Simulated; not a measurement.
This cell of YN (rock salt) is off equilibrium:

```
CELL_PARAMETERS angstrom
      0.00000     4.89567     4.89567
      2.44784     0.00000     2.44784
      2.44784     2.44784     0.00000
ATOMIC_POSITIONS crystal
  N  0.00000 0.00000 0.00000
  N  0.50000 0.00000 0.00000
  Y  0.25000 0.48904 0.50708
  Y  0.75000 0.51096 0.49292
```

Computed with r2SCAN (plane waves to 500 eV, PAW, scalar-relativistic). k mesh 6×12×12 (Γ-centred), Fermi-Dirac smearing 0.05 eV. Stress and pressure are positive under compression. YN is run without spin polarisation. YN was relaxed with its symmetry unable to fall.

Task: Predict the force on every atom, in eV/Å.

Result: 
```csv
atom,Fx,Fy,Fz
N1,0.000,0.000,0.000
N2,0.000,0.000,0.000
Y3,0.058,-0.107,0.165
Y4,-0.058,0.107,-0.165
```

(A displaced cell: forces are minus the slopes of the energy, force constants its curvatures, and phonons follow from these.)
